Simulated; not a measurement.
KNbO3:
```cif
data_KNbO3
_chemical_formula_sum 'K1 Nb1 O3'
_space_group_name_H-M_alt 'P 1'
_space_group_IT_number 1
_cell_length_a 4.06391
_cell_length_b 4.06391
_cell_length_c 4.06391
_cell_angle_alpha 89.793
_cell_angle_beta 89.793
_cell_angle_gamma 89.793
loop_
_space_group_symop_operation_xyz
  'x, y, z'
loop_
_atom_site_label
_atom_site_type_symbol
_atom_site_fract_x
_atom_site_fract_y
_atom_site_fract_z
_atom_site_occupancy
K1 K 0.98756 0.98756 0.98756 1
Nb1 Nb 0.50090 0.50090 0.50090 1
O1 O 0.96460 0.47021 0.47021 1
O2 O 0.47021 0.96460 0.47021 1
O3 O 0.47021 0.47021 0.96460 1
```

Relaxed with PBE.

Give the optical modes at the zone centre with their infrared and Raman activity from DFPT, PBE (plane waves, PAW).

Transverse frequencies, without the LO–TO term; a row sums one degenerate level.

```
ω (cm⁻¹)  degeneracy  IR ((D/Å)²/amu)  Raman (Å⁴/amu)  activity  symmetry
--------  ----------  ---------------  --------------  --------  --------
171                2             1.75             2.9  IR+Raman         E
173                1             0.70             2.5  IR+Raman        A1
247                1             0.00               0    silent        A2
253                2            86.24             840  IR+Raman         E
279                1            27.09            1000  IR+Raman        A1
280                2             0.13              55  IR+Raman         E
503                2            63.31             970  IR+Raman         E
587                1            24.89            2500  IR+Raman        A1
```

How high does the top mode go among those that the LO–TO term moves?

785 cm⁻¹ for q along x, 785 cm⁻¹ for q along y, 777 cm⁻¹ for q along z.

Space group R3m. This is a known low-temperature phase of the composition, computed here at zero pressure and temperature. The PBE relaxation kept the symmetry of its start; of distortions, only those at the zone centre were tested. No spin polarisation was allowed.

Potentials: the later of the program's two PAW sets.
